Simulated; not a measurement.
Here is the system:

BaClF:
```xyz
6
Lattice="4.4047 0.0000 0.0000 0.0000 4.4047 0.0000 0.0000 0.0000 7.2407" Properties=species:S:1:pos:R:3 pbc="T T T"
Ba     0.0000     2.2024     5.7642
Ba     2.2024     0.0000     1.4765
Cl     2.2024     0.0000     4.7028
Cl     0.0000     2.2024     2.5379
F      0.0000     0.0000     0.0000
F      2.2024     2.2024     0.0000
```

This is the r²SCAN-relaxed structure.

### Question
All from r²SCAN in a plane-wave PAW code, unless another level is named. Estimate the electron effective mass.

### Answer
0.46, 0.46, 0.92 mₑ (principal values).

### Question
Give the hole effective mass with spin–orbit coupling.

### Answer
0.87, 2.3, 2.3 mₑ (principal values).

### Question
What about the HSE06 gap on the r²SCAN cell?

### Answer
6.83 eV.

### Question
Predict the hole effective mass.

### Answer
0.76, 3.6, 3.6 mₑ (principal values).

### Question
Next, the weight of the valence-edge state by species (Voronoi cells)?

### Answer
Cl 84 %, F 13 %, Ba 3 %.

Space group P4/nmm. The first step of the workflow began from a Materials Project structure, measured or hypothetical; the Crystallography Open Database files this formula in space group No. 129, but the cells were not matched. Its standing as an ambient phase is unchecked. The cell was relaxed with r²SCAN under the symmetry of its start; whether a distortion lowers the energy is not shown. Scalar-relativistic: spin–orbit coupling is off unless named, which matters more the heavier the elements.

Potentials: the later of the program's two PAW sets.
